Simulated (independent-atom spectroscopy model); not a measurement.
**X-ray reflectivity of MoS₂ / InP**

Model calculation of the specular X-ray reflectivity by Parratt recursion with Névot-Croce roughness and Henke factors; no beam divergence or background; θ is the grazing angle of incidence, not 2θ. Photon energy 10000 eV; layers from the top.

```csv
layer,density (g/cm³),thickness (nm),roughness of its top (nm)
MoS₂,4.76,19.4,0.44
InP,4.81,substrate,0.83
```

(θ (°), log₁₀ R): (0.090, -0.01), (0.130, -0.02), (0.170, -0.03), (0.210, -0.05), (0.250, -0.34), (0.290, -1.09), (0.330, -1.41), (0.370, -1.68), (0.410, -1.98), (0.450, -2.18), (0.490, -2.31), (0.530, -2.49), (0.570, -2.68), (0.610, -2.82), (0.650, -2.91), (0.690, -3.04), (0.730, -3.19), (0.770, -3.32), (0.810, -3.39), (0.850, -3.49), (0.890, -3.61), (0.930, -3.73), (0.970, -3.81), (1.010, -3.88), (1.050, -3.98), (1.090, -4.09), (1.130, -4.18), (1.170, -4.24), (1.210, -4.32), (1.250, -4.42), (1.290, -4.51), (1.330, -4.58), (1.370, -4.66), (1.410, -4.74), (1.450, -4.83), (1.490, -4.91), (1.530, -4.98), (1.570, -5.05), (1.610, -5.14), (1.650, -5.22)

The reflectivity stays below one half from 0.25° on. Away from its ends the grid shows no minima deeper than 0.02 in log₁₀ R, and log₁₀ R is -5.2 at 1.65°.
